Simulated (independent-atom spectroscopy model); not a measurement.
**CeCuGe: calculated X-ray and electron spectroscopy data**

Density 7.229 g/cm³ (from a cell in the Crystallography Open Database); formula mass 276 g/mol; mass fractions Ce 50.7 %, Cu 23.0 %, Ge 26.3 %.

**Electron mean free paths.** Computed with TPP-2M (inelastic) and free-atom Dirac partial waves (elastic, transport); the effective attenuation length for overlayers is L = λ(1 − 0.738 ω) with albedo ω = λ/(λ + λ_tr). The TPP-2M gap parameter is set to 0, which shortens the paths if the solid is an insulator. Both formulas are extrapolated above 2 keV.

TPP-2M valence count per formula unit: 24; free-electron plasmon energy 22.8 eV.

| energy (eV) | inelastic λ (nm) | elastic (nm) | transport (nm) | albedo | attenuation length (nm) |
| --- | --- | --- | --- | --- | --- |
| 217 | 0.651 | 0.425 | 1.30 | 0.334 | 0.490 |
| 300 | 0.782 | 0.489 | 1.52 | 0.340 | 0.586 |
| 700 | 1.38 | 0.735 | 3.18 | 0.302 | 1.07 |
| 1400 | 2.31 | 1.06 | 7.18 | 0.244 | 1.90 |
| 1460 | 2.39 | 1.09 | 7.57 | 0.240 | 1.97 |
| 2000 | 3.06 | 1.29 | 11.4 | 0.212 | 2.58 |
| 5000 | 6.43 | 2.22 | 41.5 | 0.134 | 5.80 |
| 8000 | 9.52 | 3.01 | 84.5 | 0.101 | 8.81 |

**Photoelectron survey.** Peak areas are calculated for a homogeneous solid (computed cross sections, dipole angular factors, TPP-2M paths, tabulated binding energies of the elements, no chemical shifts). The TPP-2M gap parameter is set to 0, which shortens the paths if the solid is an insulator. At this photon energy non-dipole terms are ignored and TPP-2M is extrapolated. Listed are full shells bound by more than 14 eV, with kinetic energy above 150 eV and area above 1 % of the strongest (a doublet is listed only if both partners pass the cuts on binding and kinetic energy, and then whole if its stronger partner passes 1 %); Auger lines and the 2s levels of N, O and F are left out, and shallow levels are bands in real solids.

Conditions: photon energy 5414.7 eV, 45° between source and analyser.

```
binding energy (eV)  assignment  relative intensity
               17.0    Ce 5p3/2                 3.9
               19.8    Ce 5p1/2                 2.2
               37.8       Ce 5s                 2.5
               75.1    Cu 3p3/2                 5.9
               77.3    Cu 3p1/2                 3.2
              109.0       Ce 4d                23.3
              120.8    Ge 3p3/2                 9.7
              122.5       Cu 3s                 7.4
              124.9    Ge 3p1/2                 5.3
              180.1       Ge 3s                10.1
              206.5    Ce 4p3/2                24.7
              223.2    Ce 4p1/2                13.9
              291.0       Ce 4s                13.2
              883.8    Ce 3d5/2                66.2
              902.4    Ce 3d3/2                47.2
              932.7    Cu 2p3/2                41.6
              952.3    Cu 2p1/2                22.3
             1096.7       Cu 2s                43.2
             1187.0    Ce 3p3/2               100.0
             1217.0    Ge 2p3/2                62.5
             1248.1    Ge 2p1/2                33.7
             1274.0    Ce 3p1/2                54.9
             1414.6       Ge 2s                52.9
             1436.0       Ce 3s                44.3
```

**X-ray optical constants.** With n = 1 − δ + iβ, δ and β are computed by summing Henke factors over the formula unit; they are rough near edges. The attenuation length counts photoabsorption alone, and no critical angle is given where β exceeds 0.3 δ.

```
hν (eV)          δ          β  attenuation length (μm)  critical angle (°)
    173  2.095e-02  1.252e-02                   0.0456                   –
  392.4  4.477e-03  1.922e-03                    0.131                   –
    672  1.541e-03  4.294e-04                    0.342                3.18
 1486.7  4.910e-04  2.518e-04                    0.264                   –
   1740  3.885e-04  1.492e-04                    0.380                   –
   1760  3.812e-04  1.436e-04                    0.390                   –
 5414.7  4.018e-05  2.646e-06                     6.89               0.514
 6930.3  2.536e-05  3.299e-06                     4.32               0.408
  13600  6.975e-06  5.326e-07                     13.6               0.214
22162.9  2.637e-06  8.518e-08                     52.3               0.132
```

The total electron density is 1.88 per Å³.
